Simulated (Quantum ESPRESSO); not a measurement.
**TeO$_{3}$: field gradients at the nuclei**

```
CELL_PARAMETERS angstrom
      2.58459    -4.47419     0.00000
      2.58459     4.47419     0.00000
     -1.63800     0.00000     4.80206
ATOMIC_POSITIONS crystal
  Te 0.16645 0.83355 0.00000
  Te 0.83355 0.16645 0.00000
  O  0.05031 0.42909 0.77584
  O  0.94969 0.57091 0.22416
  O  0.57091 0.94969 0.22416
  O  0.42909 0.05031 0.77584
  O  0.19126 0.19126 0.22564
  O  0.80874 0.80874 0.77436
```
Geometry: a computed entry of the Materials Project; it was not checked against measured cells. It is TeO3 in C2/m; whether this form has been observed was not checked. Stability against distortions was not tested. Forces on the atoms reach 1.75 eV/Å at this level.

Convention: |Vzz| is the largest principal value, η_Q = (Vxx − Vyy)/Vzz, |C_Q| = |eQVzz/h|. Cores are frozen. Against all-electron runs on small test molecules, this scheme's |Vzz| missed by −2 to +6 % on O. Te had no test against all-electron runs. Spin–orbit coupling is left out, a limit on Te. Where η passes 0.9 the sign of Vzz means little. The structure is static (0 K, no zero-point motion).

Quadrupole moments taken as inputs (sizes, barn, from the tables of PySCF and pymatgen): ¹⁷O 0.0256.

Q: What do the calculations give at each independent site (field gradients by a PBE PAW density (pw.x of a modified build of Quantum ESPRESSO, JTH datasets) with the all-electron reconstruction of Petrilli and co-workers, 22.5 Ha, k-mesh 5×5×5 through Γ)?

A: 
| site | site symmetry | Vzz (10²¹ V/m²) | η_Q | ∣C_Q∣ (MHz) |
|---|---|---|---|---|
| Te (atoms 1, 2) | 2 | 4.50 | 0.08 | – |
| O1 (atoms 3, 4, 5, 6) | 1 | 13.49 | 0.93 | 8.35 (¹⁷O) |
| O2 (atoms 7, 8) | m | 13.54 | 0.92 | 8.38 (¹⁷O) |
